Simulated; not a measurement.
hypothetical Sc (diamond)

```yaml
crystal:
  lattice:
    - [0.00000, 6.49935, 6.49935]
    - [3.24968, 3.24968, 6.49935]
    - [3.24968, 3.24968, 0.00000]
  atoms:
    - { symbol: Sc, position: [0.00000, 0.25000, 0.25000] }
    - { symbol: Sc, position: [0.50000, 0.25000, 0.25000] }
    - { symbol: Sc, position: [0.00000, 0.00000, 0.00000] }
    - { symbol: Sc, position: [0.50000, 0.00000, 0.00000] }
```

The atoms move by Q₁u₁ + Q₂u₂, where u₁ and u₂ are phonon patterns at X = (0.5, 0.5, 0.0) with harmonic wavenumbers 158i cm⁻¹ and 158i cm⁻¹; the cell is fixed. The undisplaced cell, held in its symmetry, isn't the lowest point of the map. (q is in reciprocal vectors of the primitive cell; the cell shown is doubled to hold the pattern.)

| atom | u₁ | u₂ |
|---|---|---|
| Sc1 | (0.994, -0.111, 0.000) | (0.111, 0.994, 0.000) |
| Sc2 | (-0.994, 0.111, 0.000) | (-0.111, -0.994, 0.000) |
| Sc3 | (-0.111, 0.994, 0.000) | (0.994, 0.111, 0.000) |
| Sc4 | (0.111, -0.994, 0.000) | (-0.994, -0.111, 0.000) |

Calculation: PBE (plane waves to 420 eV, PAW, scalar-relativistic). k mesh 10×10×10 (Γ-centred), Fermi-Dirac smearing 0.05 eV. Energies are smeared free energies. With partly filled bands, energies and forces of such displacements shift with the k mesh and the smearing. Sc is run without spin polarisation. Sc was placed on the diamond prototype; in this space group it isn't among the measured cells at hand, so it is a hypothetical phase, unless it forms under other conditions; the measured ambient cells at hand have space group No. 194. Sc was relaxed with its symmetry unable to fall. The last digit holds for this mesh only.

Changes of ΔE (eV/cell) from the point Q₁ = 0.000 Å, Q₂ = 0.000 Å when one coordinate moves alone (two changes are said to add if the coupling is within 5 % of the smaller one, nearly so within 20 %):

```
point                         change
---------------------------  -------
Q₁ = 0.000 Å, Q₂ = -0.594 Å  -2.3982
Q₁ = 0.000 Å, Q₂ = -0.396 Å  -1.1951
Q₁ = 0.000 Å, Q₂ = -0.198 Å  -0.3144
Q₁ = -0.594 Å, Q₂ = 0.000 Å  -2.3982
Q₁ = -0.396 Å, Q₂ = 0.000 Å  -1.1951
Q₁ = -0.198 Å, Q₂ = 0.000 Å  -0.3144
Q₁ = 0.198 Å, Q₂ = 0.000 Å   -0.3144
Q₁ = 0.396 Å, Q₂ = 0.000 Å   -1.1951
Q₁ = 0.594 Å, Q₂ = 0.000 Å   -2.3982
Q₁ = 0.000 Å, Q₂ = 0.198 Å   -0.3144
Q₁ = 0.000 Å, Q₂ = 0.396 Å   -1.1951
Q₁ = 0.000 Å, Q₂ = 0.594 Å   -2.3982
```

What is the change at Q₁ = -0.396 Å, Q₂ = 0.594 Å, where both move, and how far is it from the sum?

The sum of the single changes is -1.1951 + (-2.3982) = -3.5933; the calculation gives -3.0321, so the coupling contributes 0.5612 (over 20 % of the smaller single change, not additive).

What is the change at Q₁ = 0.198 Å, Q₂ = 0.198 Å, where both move, and how far is it from the sum?

The sum of the single changes is -0.3144 + (-0.3144) = -0.6288; the calculation gives -0.6320, so they add (within 5 % of the smaller single change).

Do the two effects add at Q₁ = 0.396 Å, Q₂ = 0.198 Å? Give the computed change.

The sum of the single changes is -1.1951 + (-0.3144) = -1.5095; the calculation gives -1.4684, so the coupling contributes 0.0411 (under 20 % of the smaller single change, nearly additive).

(For displaced atoms, the force is minus the slope of the energy, and its curvature is a force constant, which sets phonon frequencies.)
